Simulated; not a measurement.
Relaxing YAl₃

Theory: DFT PBE, scalar-relativistic, plane waves, PAW. (420 eV cutoff, 8×8×6 k-mesh, Gaussian smearing of 0.10 eV, no spin polarisation)

What was changed: 6 of 6 Mg sites taken by Al, cell and atoms relaxed.

Command:

```bash
dft run input.yaml --threads 1 --pin off --max-ram 2560MiB --backend cpu --events-out ev --progress --plain --runs-dir out
```

Input:

```yaml
crystal:
  lattice:
    - [3.4243096731, 3.4243096731, 0.0]
    - [-3.4243096731, 3.4243096731, 0.0]
    - [0.0, 0.0, 6.8486193463]
  atoms:
    - { symbol: "Y", position: [0.5, 0.5, 0.5] }
    - { symbol: "Y", position: [0.0, 0.0, 0.0] }
    - { symbol: Al, position: [0.5, 0.0, 0.25] }
    - { symbol: Al, position: [0.0, 0.5, 0.75] }
    - { symbol: Al, position: [0.0, 0.0, 0.5] }
    - { symbol: Al, position: [0.5, 0.5, 0.0] }
    - { symbol: Al, position: [0.5, 0.0, 0.75] }
    - { symbol: Al, position: [0.0, 0.5, 0.25] }
basis:
  ecutwfc: 420
kpoints:
  mp_grid: { grid: [8, 8, 6] }
hamiltonian:
  xc: pbe
scf:
  occupations: { method: gaussian, width: 0.1 }
output:
  forces: true
  stress: true
  eigenvalues: true
relax:
  adjacent_minimum: "off"
  f_tol: 0.015
  max_steps: 60
  cell: { stress_tol: 0.15 }
```

F is the free energy. Steps run on the plane waves of an earlier cell, but the last one, and at times one on the way, on a freshly chosen basis, so a repeated geometry can differ a little in energy.

At step 4 the energy rises: a step can overshoot before the optimiser corrects it.

Steps:

| step | F − F(1) (eV) | largest force component (eV/Å) | V (Å³/atom) | P (GPa) |
| --- | --- | --- | --- | --- |
| 1 | 0.0000 | 0.000 | 20.077 | 0.26 |
| 2 | -0.0063 | 0.000 | 20.207 | -0.13 |
| 3 | -0.0459 | 0.000 | 20.252 | -0.17 |
| 4 | 0.4920 | 0.000 | 17.788 | 9.97 |
| 5 | -0.0462 | 0.000 | 20.193 | 0.00 |
| 6 | -0.0479 | 0.000 | 20.193 | 0.02 |

Relaxed structure:

```cif
data_structure
_symmetry_space_group_name_H-M 'P 1'
_symmetry_Int_Tables_number 1
_cell_length_a 4.9992
_cell_length_b 4.9992
_cell_length_c 6.4637
_cell_angle_alpha 90.000
_cell_angle_beta 90.000
_cell_angle_gamma 90.000
_cell_volume 161.54
loop_
_atom_site_label
_atom_site_type_symbol
_atom_site_fract_x
_atom_site_fract_y
_atom_site_fract_z
_atom_site_occupancy
Y1 Y 0.50000 0.50000 0.50000 1
Y2 Y 0.00000 0.00000 0.00000 1
Al1 Al 0.50000 0.00000 0.25000 1
Al2 Al 0.00000 0.50000 0.75000 1
Al3 Al 0.00000 0.00000 0.50000 1
Al4 Al 0.50000 0.50000 0.00000 1
Al5 Al 0.50000 0.00000 0.75000 1
Al6 Al 0.00000 0.50000 0.25000 1
```

The structure is tetragonal, space group I4/mmm (No. 139). Conventional cell: a = 4.999 Å, b = 4.999 Å, c = 6.464 Å, α = 90.00°, β = 90.00°, γ = 90.00°. Around Y (site symmetry 4/mmm) lie 10 Al at 2.98 to 3.23 Å. Al (site symmetry -4m2) is surrounded by 4 Y at 2.98 Å and 6 Al at 2.98 to 3.23 Å. Around Al (site symmetry 4/mmm) lie 8 Al at 2.98 Å and 2 Y at 3.23 Å.

The run converged. Time: 100 s on 1 thread of Arm Neoverse V1, on a shared host, peak memory 0.52 GiB.